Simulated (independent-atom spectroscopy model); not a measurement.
Calculated for a thin film: kinematic factor at the mean atomic weight, Rutherford cross section in the laboratory frame with L'Ecuyer screening, area = atoms × cross section. Energy loss, isotope splitting and nuclear resonances are left out, resolution is ideal, and atoms about as light as the ion give no peak. Conditions: 2 MeV ⁴He ions, scattering angle 170°.

Question: Which composition gives this spectrum?

```csv
energy (keV),relative intensity
1131,5.7
1525,23.3
1786,100.0
```

In this model the signal per atom, relative to the largest, is 0.0566 for the peak at 1131, 0.233 for the peak at 1525, 1.00 for the peak at 1786.

A. CeSiNi
B. Ce₂Si₉Ni₁₇
C. Ce₃Si₂Ni₆
D. Ce₃Si₄Ni₄

Answer: A. Assignments: 1131 Si, 1525 Ni, 1786 Ce. Intensity over signal per atom gives Si 5.7/0.0566 ≈ 100, Ni 23.3/0.233 ≈ 100, Ce 100.0/1.00 ≈ 100, in the ratio 1 : 1 : 1.
